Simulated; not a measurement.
CmSb (CrB-type structure), explained

The computed numbers are results of PBE, scalar-relativistic (collinear spin) in a plane-wave PAW code at 420 eV, 8×8×8 k-mesh, Gaussian smearing of 0.05 eV; PAW files: the program's generated set soft_2.

This is a trial structure: such lanthanide and actinide compounds mostly take the rock-salt structure.

The relaxed structure (symmetry read at 0.01 Å). It takes space group Cmcm (No. 63, orthorhombic). Conventional cell: a = 4.161 Å, b = 11.872 Å, c = 4.811 Å, α = 90.00°, β = 90.00°, γ = 90.00°. Cm (site symmetry m2m) is surrounded by 7 Sb at 3.14 to 3.49 Å. Sb (site symmetry m2m) has 7 Cm at 3.14 to 3.49 Å as nearest neighbours. (Neighbours are counted to 15 % beyond the shortest distance.)

Results at this level of theory:

* Volume: 29.71 Å³/atom
* Band gap: zero (metallic)
* Density of states at the Fermi level: 0.15 states/(eV·atom)
* Magnetic state: ferromagnetic
* Site spin moments: Cm 6.77; Sb -0.09 μB
* Spin moment of the cell: 13.99 μB
* Bader charges: Cm 1.23; Sb -1.23 e
* f electrons (orthogonalised atomic orbitals): Cm 7.21

Question: Should it be a metal or an insulator?

Answer: Formal charges Cm³⁺, Sb³⁻ leave Cm³⁺ with an open 5f⁷ shell. The run still finds no gap: within 0.1 eV of the Fermi level the projected states are 47 % Cm 6d, 38 % Sb 5p.

Hund's first rule gives Cm³⁺ with 7 f electrons 7 unpaired spins, a spin moment of 7 μB; the run has 6.77 μB on Cm (atomic spheres) and 7.21 f electrons on orthogonalised orbitals. The moment is close to the ion's, so in this run the shell is localised and nearly fully polarised.

Question: How ionic is it?

Answer: Bader charges against formal ones: Cm +1.23 (+3), Sb −1.23 (−3). The cations give up 41 % of the formal charge; Bader charges stay under formal ones because the anions' density reaches into the cations' basins, the more so the higher the formal charge and the softer the anion.

Without a U the 5f levels of Cm lie too near the Fermi level, so their share of the states there, and what hangs on it, is overstated. These numbers lack spin–orbit coupling. The run wasn't fully tested for a lower electronic state. Site moments are of spin, integrated over atomic spheres.

The run behind this (4 atoms in its input, 3 SCF iterations) took 2.2 min on 2 threads (processor not recorded). The program was a development build.
